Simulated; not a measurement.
Input file for the program:

Input:
```yaml
crystal:
  lattice:
    - [3.321407046, 0.0, 0.0]
    - [0.0, 3.321407046, 0.0]
    - [0.0, 0.0, 3.321407046]
  atoms:
    - { symbol: Sc, position: [0.5, 0.5, 0.5] }
    - { symbol: Au, position: [0.0, 0.0, 0.0] }
kpoints:
  mp_grid: { grid: [12, 12, 12] }
  band_path:
    path:
      - [[0.0, 0.0, 0.0], [0.0, 0.5, 0.0], [0.5, 0.5, 0.0], [0.0, 0.0, 0.0], [0.5, 0.5, 0.5], [0.0, 0.5, 0.0]]  # Γ-X-M-Γ-R-X
      - [[0.5, 0.5, 0.5], [0.5, 0.5, 0.0]]  # R-M
    npoints: 18
basis: { xc_grid: 2 }
hamiltonian:
  xc: lda
  pseudopotentials: { kind: paw }
scf:
  n_extra_bands: 8
  convergence: { dr2_threshold: 0.0000000001 }
  occupations: { method: gaussian, width: 0.1 }
checkpoint: { write: metal.run }
output:
  forces: true
  stress: true
  eigenvalues: true
  cutoff_correction: 700 eV
  dos:
    e_range: [-15.0, 12.0]
    de: 0.05
    nscf_kmesh: { grid: [19, 19, 19] }
    projected: { site_lists: { cell: [Au, Sc] } }
```

Output (shortened):

```
Pseudopotential: Sc, paw, valence charge 11
Pseudopotential: Au, paw, valence charge 19
Functional definition: SPW92
Crystal: 2 atoms, lattice volume = 36.641 Å³
Basis set: ecut = 420 eV, 739 PW (Γ), exchange–correlation on 48×48×48 points (8 copies of the dense FFT grid, shifted against one another)
Bands: 23, of which v1, the nominal top of the filled ones, is band 15 counted from 1 (14 counted from 0)
Symmetry: 48 space group operations
Space group: Pm-3m (ITA 221), of the structure as read, at distance tolerance 3.3e-5 Å
k-points: 84 of 1728
SCF iter   1: F=—  HF=-14955.689959 eV  |F-HF|=—  |Δ(HF+E_count)|=         —  Δρ=7.05e-3  dr2=1.40e-2  ethr=1.77e-3  ⟨swp⟩=4.7  Hψ=7437  notcnv=0  defer=6
preconditioner: auto → none
SCF iter   2: F=—  HF=-14955.687548 eV  |F-HF|=—  |Δ(HF+E_count)|=   2.41e-3  Δρ=4.16e-3  dr2=5.79e-3  ethr=4.66e-5  ⟨swp⟩=1.0  Hψ=2604  notcnv=0  defer=14
SCF iter   3: F=—  HF=-14955.685624 eV  |F-HF|=—  |Δ(HF+E_count)|=   1.92e-3  Δρ=3.84e-4  dr2=5.10e-5  ethr=1.93e-5  ⟨swp⟩=2.2  Hψ=2844  notcnv=0  defer=14
SCF iter   4: F=—  HF=-14955.685608 eV  |F-HF|=—  |Δ(HF+E_count)|=   1.64e-5  Δρ=1.42e-4  dr2=6.15e-6  ethr=1.70e-7  ⟨swp⟩=2.2  Hψ=2543  notcnv=0  defer=14
SCF iter   5: F=—  HF=-14955.685599 eV  |F-HF|=—  |Δ(HF+E_count)|=   8.69e-6  Δρ=9.55e-6  dr2=2.15e-8  ethr=2.05e-8  ⟨swp⟩=2.0  Hψ=2437  notcnv=0  defer=14
SCF iter   6: F=—  HF=-14955.685603 eV  |F-HF|=—  |Δ(HF+E_count)|=   4.02e-6  Δρ=8.06e-7  dr2=9.46e-11  ethr=1.00e-12  ⟨swp⟩=7.0  Hψ=9130  notcnv=0
SCF iter   7: F=-14955.685603 eV  HF=-14955.685603 eV  |F-HF|=3.64e-12  |Δ(HF+E_count)|=  6.00e-11  Δρ=9.90e-8  dr2=2.58e-12  ethr=1.00e-12  ⟨swp⟩=2.8  Hψ=5470  notcnv=0
SCF 1 converged in 7 iterations: F = -14955.685603 eV  dr2 = 2.58e-12
NSCF: frozen V_eff on 110 k-points
NSCF: frozen V_eff on 220 k-points
SCF converged after 7 iterations
Free energy (F): -14955.685603 eV
Harris-Foulkes:  -14955.685603 eV  (|F-HF|=3.64e-12)
Internal energy: -14955.677099 eV  (E = F + TS)
E sigma→0 (E₀):  -14955.681351 eV
Entropy (-TS):   -0.008504 eV (-4.252 meV/atom)
Estimated correction to a cutoff of 700 eV: -0.001954 eV
Fermi energy:    16.284101 eV
--- Per-component energies (eV) ---
  E_band       = -402.022774
  E_kinetic    = 867.856055
  E_local      = -2720.521349  (includes V_loc(G=0)·N_el)
  E_nonlocal   = 162.915749
  E_hartree    = 1088.240642
  E_xc         = -332.473124
  E_vxc        = -407.004693  (∫ρ·V_xc dr)
  E_paw        = -10331.388945  (= ΣΔE_a)
  E_vpaw       = -481.751144  (= ΣTr[D̂ρ^β])
  E_aug_tail   = 0.001243  (compensation charges beyond the density's cutoff)
  E_ewald      = -3691.135010
  E_core_change = 0.827640  (= ΣΔE_core)
  E_smearing   = -0.008504  (= −TS)
  E_closure    = 0.000000  (closes the sum)
  Σ components = -14955.685603   (vs F -14955.685603, Δ=0.00e0)
  [band-id]    e_kinetic+e_local+e_nonlocal+2·e_hartree+e_vxc+e_vpaw+e_augmentation_tail = -402.022855   (vs E_band -402.022774, Δ=-8.03e-5)
--- Forces (eV/Å), atoms counted from 1 ---
  atom   1  Sc     0.00000000     0.00000000     0.00000000
  atom   2  Au     0.00000000     0.00000000     0.00000000
  max |Σ_I F_I| component: 0.0 eV/Å
--- Stress (GPa, compression-positive) ---
        0.000307       0.000000       0.000000
        0.000000       0.000307       0.000000
        0.000000       0.000000       0.000307
  P = ⅓ Tr σ = 0.0003 GPa (0.003 kbar)
--- Band table (eV; the first three rows and the last of 84) ---
  k-point 0: bands = ["-90.1893", "-41.4672", "-41.4672", "-41.4672", "-33.1403", "-11.9605", "-11.9605", "-11.9605", "7.8713", "10.1006", "10.1006", "11.7977", "11.7977", "11.7977", "17.1519", "17.1519", "19.3000", "19.3000", "19.3000", "22.7314", "22.7314", …
  k-point 1: bands = ["-90.1892", "-41.4686", "-41.4671", "-41.4671", "-33.1389", "-11.9750", "-11.9597", "-11.9597", "7.9906", "10.1319", "10.1688", "11.7737", "11.7737", "11.8123", "17.0865", "17.1568", "19.0580", "19.0580", "19.2667", "22.1737", "23.1196", …
  k-point 2: bands = ["-90.1892", "-41.4724", "-41.4668", "-41.4668", "-33.1351", "-12.0144", "-11.9576", "-11.9576", "8.3342", "10.2200", "10.3695", "11.7092", "11.7092", "11.8528", "16.9060", "17.0928", "18.5485", "18.5485", "19.1754", "21.0505", "24.0658", …
  k-point 83: bands = ["-90.1882", "-41.4837", "-41.4837", "-41.4837", "-33.0877", "-12.1203", "-12.1203", "-12.1203", "10.6841", "10.6841", "10.6841", "12.7476", "12.7476", "14.6469", "14.6469", "14.6469", "17.7571", "19.7030", "19.7030", "23.9158", …
```

Cost: about 9 core-seconds (a rough figure) on shared cores.

The workflow started from a Materials Project entry (that database holds measured and hypothetical structures alike); the Crystallography Open Database files this formula in space group No. 221, but the cells were not matched. Its standing as an ambient phase is unchecked. Symmetry was held in the LDA relaxation; of distortions, only those at the zone centre were tested. No spin polarisation was allowed. Spin–orbit coupling is left out wherever it is not named.

Potentials: the later of the program's two PAW sets.

The program is a plane-wave DFT code.
